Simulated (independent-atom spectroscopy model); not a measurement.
CeFe₂Si₂: ion backscattering

Material: CeFe₂Si₂, density 6.791 g/cm³ (from a DFT-relaxed cell). Simulated ion backscattering from a thin film (Rutherford cross sections with L'Ecuyer screening, mean atomic weights, no energy loss or resonances); ideal resolution, and atoms about as light as the ion give no peak.

Input settings:

```yaml
task: "rbs"
elements: ["Ce", "Fe", "Si"]
counts: [1, 2, 2]
density: 6.791   # g/cm^3
ion: "Li"
ion_energy: 2.0   # MeV
scattering_angle: 150   # deg
```

Conditions: 2 MeV ⁷Li ions, scattering angle 150°.

```tsv
energy (keV)	assignment	relative intensity	kinematic factor	cross section (b/sr)
771	Si	10.6	0.3853	0.585
1248	Fe	39.7	0.6241	2.19
1659	Ce	100.0	0.8294	11.0
```

**Question.** How do the shares of the listed intensity compare with the atomic fractions?

**Answer.** Ce: 66.5 % of the intensity, 20.0 % of the atoms; Fe: 26.4 % of the intensity, 40.0 % of the atoms; Si: 7.1 % of the intensity, 40.0 % of the atoms. The Rutherford cross section grows roughly as Z².
